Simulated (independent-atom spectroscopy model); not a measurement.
**X-ray reflectivity of Pt / CuO / InP**

Calculated: specular X-ray reflectivity by Parratt recursion with Névot-Croce roughness and Henke factors; no beam divergence or background; θ is the grazing angle of incidence, not 2θ. Photon energy 6930.3 eV; layers from the top.

```
layer  density (g/cm³)  thickness (nm)  roughness of its top (nm)
   Pt            18.83            2.42                       0.32
  CuO             6.31            23.2                       0.81
  InP             4.81       substrate                       0.25
```

```
θ (°)  log₁₀ R
 0.09    -0.02
 0.13    -0.02
 0.17    -0.03
 0.21    -0.04
 0.25    -0.05
 0.29    -0.06
 0.33    -0.08
 0.37    -0.11
 0.41    -0.21
 0.45    -0.51
 0.49    -0.48
 0.53    -0.67
 0.57    -0.79
 0.61    -0.78
 0.65    -0.87
 0.69    -1.03
 0.73    -1.10
 0.77    -1.11
 0.81    -1.17
 0.85    -1.31
 0.89    -1.42
 0.93    -1.44
 0.97    -1.47
 1.01    -1.57
 1.05    -1.71
 1.09    -1.79
 1.13    -1.81
 1.17    -1.85
 1.21    -1.97
 1.25    -2.12
 1.29    -2.18
 1.33    -2.19
 1.37    -2.25
 1.41    -2.39
 1.45    -2.54
 1.49    -2.59
 1.53    -2.59
 1.57    -2.65
 1.61    -2.81
 1.65    -2.96
 1.69    -2.98
 1.73    -2.97
 1.77    -3.04
 1.81    -3.21
 1.85    -3.34
 1.89    -3.32
 1.93    -3.29
 1.97    -3.37
 2.01    -3.54
 2.05    -3.63
 2.09    -3.57
 2.13    -3.53
 2.17    -3.62
 2.21    -3.79
 2.25    -3.84
 2.29    -3.75
 2.33    -3.73
 2.37    -3.83
 2.41    -3.98
 2.45    -4.01
```

The reflectivity stays below one half from 0.45° on. Away from its ends the grid shows 4 minima deeper than 0.02 in log₁₀ R, and log₁₀ R is -4.0 at 2.45°.
